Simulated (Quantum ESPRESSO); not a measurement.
Field gradients of NaBH$_{4}$ from a PBE PAW density (pw.x of a modified build of Quantum ESPRESSO, JTH datasets) with the all-electron reconstruction of Petrilli and co-workers. The input of pw.x:

```
&CONTROL
  calculation = 'scf'
  prefix = 'x'
  pseudo_dir = './pseudo'
  outdir = './out'
  tprnfor = .true.
/
&SYSTEM
  ibrav = 0
  nat = 24
  ntyp = 3
  ecutwfc = 60
  ecutrho = 240
  occupations = 'fixed'
  nbnd = 36
/
&ELECTRONS
  conv_thr = 1e-11
/
ATOMIC_SPECIES
Na 22.990 Na.GGA_PBE-JTH.UPF
B 10.810 B.GGA_PBE-JTH.UPF
H 1.008 H.GGA_PBE-JTH.UPF
CELL_PARAMETERS angstrom
    8.150220000000     0.000000000000     0.000000000000
    0.000000000000     4.401110000000     0.000000000000
    0.000000000000     0.000000000000     6.036460000000
ATOMIC_POSITIONS crystal
Na     0.640240000000     0.250000000000     0.268200000000
Na     0.359760000000     0.750000000000     0.731800000000
Na     0.859760000000     0.750000000000     0.768200000000
Na     0.140240000000     0.250000000000     0.231800000000
B      0.105800000000     0.250000000000     0.730100000000
B      0.894200000000     0.750000000000     0.269900000000
B      0.394200000000     0.750000000000     0.230100000000
B      0.605800000000     0.250000000000     0.769900000000
H      0.980380000000     0.250000000000     0.618750000000
H      0.019620000000     0.750000000000     0.381250000000
H      0.519620000000     0.750000000000     0.118750000000
H      0.480380000000     0.250000000000     0.881250000000
H      0.226830000000     0.250000000000     0.609800000000
H      0.773170000000     0.750000000000     0.390200000000
H      0.273170000000     0.750000000000     0.109800000000
H      0.726830000000     0.250000000000     0.890200000000
H      0.890060000000     0.976290000000     0.150970000000
H      0.109940000000     0.023710000000     0.849030000000
H      0.609940000000     0.023710000000     0.650970000000
H      0.390060000000     0.976290000000     0.349030000000
H      0.390060000000     0.523710000000     0.349030000000
H      0.609940000000     0.476290000000     0.650970000000
H      0.109940000000     0.476290000000     0.849030000000
H      0.890060000000     0.523710000000     0.150970000000
K_POINTS automatic
3 5 4 0 0 0
```
The geometry is a computed Materials Project entry, not a measured one. It is NaBH4 in Pnma; whether this form has been observed was not checked. Stability against distortions was not tested.

Vzz is the sum of three terms, each taken along its main axis: the smooth valence density, the ions (nucleus and frozen core) with the augmentation charges of all other spheres, and the all-electron minus smooth density in the atom's own sphere. The split hangs on the datasets.  Cores are frozen. Against all-electron runs on small test molecules, this scheme's |Vzz| missed by −3 to +1 % on H.

```
site                                  smooth valence density  ions and other spheres  own sphere  Vzz (a.u.)
------------------------------------  ----------------------  ----------------------  ----------  ----------
H1 (atoms 9, 10, 11, 12)                              -0.262                   0.442         ___         ___
H2 (atoms 13, 14, 15, 16)                             -0.274                   0.453         ___         ___
H3 (atoms 17, 18, 19, 20, 21, 22, …)                  -0.266                   0.441         ___         ___
```

### Question
Some entries are withheld; supply them.

### Answer

- H1 (atoms 9, 10, 11, 12), own sphere: -0.001
- H1 (atoms 9, 10, 11, 12), Vzz (a.u.): 0.180
- H2 (atoms 13, 14, 15, 16), own sphere: -0.001
- H2 (atoms 13, 14, 15, 16), Vzz (a.u.): 0.178
- H3 (atoms 17, 18, 19, 20, 21, 22, …), own sphere: -0.001
- H3 (atoms 17, 18, 19, 20, 21, 22, …), Vzz (a.u.): 0.175
